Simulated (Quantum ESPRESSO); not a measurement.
## Quadrupole interaction in Al$_{3}$GaN$_{4}$

```yaml
crystal:
  lattice:
    - [4.40144, 0.00000, 0.00000]
    - [0.00000, 4.40144, 0.00000]
    - [0.00000, 0.00000, 4.40144]
  atoms:
    - { symbol: Al, position: [0.50000, 0.50000, 0.00000] }
    - { symbol: Al, position: [0.00000, 0.50000, 0.50000] }
    - { symbol: Al, position: [0.50000, 0.00000, 0.50000] }
    - { symbol: Ga, position: [0.00000, 0.00000, 0.00000] }
    - { symbol: N, position: [0.74416, 0.74416, 0.25584] }
    - { symbol: N, position: [0.74416, 0.25584, 0.74416] }
    - { symbol: N, position: [0.25584, 0.25584, 0.25584] }
    - { symbol: N, position: [0.25584, 0.74416, 0.74416] }
```
The cell comes from the Materials Project (a computed structure). It is Al3GaN4 in P-43m; whether this form has been observed was not checked. Stability against distortions was not tested.

Computed: field gradients by the PAW reconstruction of the field gradient on a scalar-relativistic PBE ground state (a modified build of Quantum ESPRESSO, JTH datasets), 25 Ha, k-mesh 5×5×5 through Γ.

| site | site symmetry | Vzz (a.u.) | η_Q | ∣C_Q∣ (MHz) |
|---|---|---|---|---|
| Al (atoms 1, 2, 3) | -42m | -0.041 | 0.00 | 1.43 (²⁷Al) |
| Ga (atom 4) | -43m | 0 | – | 0 (⁶⁹Ga) |
| N (atoms 5, 6, 7, 8) | 3m | 0.198 | 0.00 | 0.95 (¹⁴N) |

Quadrupole moments taken as inputs (sizes, barn, from the tables of PySCF and pymatgen): ²⁷Al 0.1466, ⁶⁹Ga 0.171, ¹⁴N 0.0204.

Principal values are ordered |Vxx| ≤ |Vyy| ≤ |Vzz|, η = (Vxx − Vyy)/Vzz, and C_Q = eQVzz/h is given by its size. Cores are frozen. Against all-electron runs on small test molecules, this scheme's |Vzz| missed by −7 % on Al, under 1 % on N. The structure is static (0 K, no zero-point motion).
